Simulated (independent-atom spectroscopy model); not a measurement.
# Angle-resolved photoemission from 1.9 nm Nb on SiC

Simulated: angle-resolved photoelectron peak ratio of a uniform film on a substrate, with effective attenuation lengths from TPP-2M inelastic mean free paths (nominal band gaps) corrected for elastic scattering by the single-scattering albedo, Dirac-Hartree-Slater cross sections, magic-angle geometry in the dipole approximation. Angles are from the surface normal. Film Nb (8.08 g/cm³) on SiC (3.21 g/cm³), photon energy 1486.7 eV, peaks Nb 3p3/2 (film) and C 1s (substrate).

Attenuation lengths: 1.62 nm for the film peak in the film, 1.72 nm for the substrate peak in the film and 2.32 nm in the substrate.

The ratio is R = R∞·[1 − exp(−d/(L_f cos θ))]/exp(−d/(L_s cos θ)), with L_f and L_s the first two lengths and R∞ = 4.275 the ratio of the bulk signals, which holds the third.

```
emission angle (°)  film/substrate ratio
                 0                  8.91
                10                  9.14
                20                  9.88
                30                  11.4
                40                  14.2
                45                  16.5
                50                  20.0
                55                  25.6
```
